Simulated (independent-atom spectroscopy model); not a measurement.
Model calculation of the refractive index n = 1 − δ + i β from Henke atomic scattering factors, independent atoms; the tables cover 30 eV to 30 keV.

The intended calculation: Ba₂CuTeO₆, density 6.909 g/cm³, photon energy 9251.7 eV.

Task: This was typed. What does the program do?

```yaml
formula: Ba2CuTeO6
density: 6.909   # g/cm3
photon_energy: 100000   # eV
```

Result: It refuses the input: photon energy outside the tables. The typed 100000 eV is above 30 keV. The sound input gives δ = 1.421e-05 and β = 1.407e-06.
